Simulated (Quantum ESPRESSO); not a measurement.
```
CELL_PARAMETERS angstrom
      1.66652     0.96216     8.30521
     -1.66652     0.96216     8.30521
      0.00000    -1.92433     8.30521
ATOMIC_POSITIONS crystal
  Al 0.86988 0.86988 0.86988
  Al 0.13012 0.13012 0.13012
  Al 0.70649 0.70649 0.70649
  Al 0.29351 0.29351 0.29351
  C  0.78328 0.78328 0.78328
  C  0.21672 0.21672 0.21672
  C  0.00000 0.00000 0.00000
```
The cell comes from the Materials Project (a computed structure). It is Al4C3 in R-3m; whether this form has been observed was not checked. Stability against distortions was not tested.

A lattice sum over point charges, one formal value an element (Al +3, C -4), with no Sternheimer factor, costs far less than a self-consistent run. Taken along the main axis of each site's self-consistent tensor, it gives:

```tsv
site	V along that axis, point charges (a.u.)
Al1 (atoms 1, 2)	0.107
Al2 (atoms 3, 4)	-0.084
C1 (atoms 5, 6)	0.042
C2 (atom 7)	-0.065
```

How do the values of a PBE PAW density (pw.x of a modified build of Quantum ESPRESSO, JTH datasets) with the all-electron reconstruction of Petrilli and co-workers compare?


| site | Vzz, PAW (a.u.) | PAW over point charges |
|---|---|---|
| Al1 | 0.441 | 4.1 |
| Al2 | -0.404 | 4.8 |
| C1 | 0.106 | 2.5 |
| C2 | -0.066 | 1.0 |
  Cores are frozen. Against all-electron runs on small test molecules, this scheme's |Vzz| missed by −7 % on Al, +9 % on C.
